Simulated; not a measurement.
Mo2CCl2:
```xyz
5
Lattice="3.1293 0.0000 0.0000 -1.5647 2.7101 0.0000 0.0000 0.0000 38.0000" Properties=species:S:1:pos:R:3 pbc="T T F"
Cl     0.0000     0.0000    15.9809
Mo     1.5647     0.9034    17.8487
C      0.0000     0.0000    19.0000
Mo     0.0000     1.8067    20.1513
Cl     0.0000     0.0000    22.0191
```
The layer is periodic in x and y and isolated along z.

Relaxed with PBE.

All from PBE in a plane-wave PAW code, unless another level is named. Give the electronic character.

metallic.

Next, the work function?

4.77 eV.

Give the gap with spin–orbit coupling.

none.

Space group P-3m1 (M2XT2 MXene (hcp sites)-type). The layer was typed in or built on a layer type; whether it exists free-standing was not checked. Symmetry was held in the PBE relaxation; its stability against distortions is not shown here. No spin polarisation was allowed. Spin–orbit coupling is left out wherever it is not named.

Potentials: the later of the program's two PAW sets.
